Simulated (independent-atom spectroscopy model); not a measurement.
# Data sheet for Tl₂Pd from an independent-atom model

Density 13.214 g/cm³ (from a cell in the Crystallography Open Database); formula mass 515 g/mol; mass fractions Tl 79.3 %, Pd 20.7 %.

**Ion backscattering.** Simulated ion backscattering from a thin film (Rutherford cross sections with L'Ecuyer screening, mean atomic weights, no energy loss or resonances); ideal resolution, and atoms about as light as the ion give no peak.

Conditions: 0.1 MeV ¹H ions, scattering angle 120°.

```tsv
energy (keV)	assignment	relative intensity	kinematic factor	cross section (b/sr)
97.2	Pd	17.9	0.9720	448
98.5	Tl	100.0	0.9853	1250
```

**Neutron scattering length density.** Computed from tabulated neutron scattering lengths and cross sections; absorption goes as the wavelength, and magnetic scattering is left out.

Wavelength 1.798 Å.

```
Scattering length density                                : 3.62 × 10⁻⁶ Å⁻²
Critical q                                               : 0.0135 Å⁻¹
Absorption coefficient                                   : 0.213 cm⁻¹
Incoherent coefficient                                   : 0.00792 cm⁻¹
N × coherent cross section (no crystal structure)        : 0.367 cm⁻¹
1/e length, absorption and incoherent                    : 45.4 mm
X-ray scattering length density at Cu Kα (rₑNΣf₁, Henke) : 87.3 × 10⁻⁶ Å⁻²
```
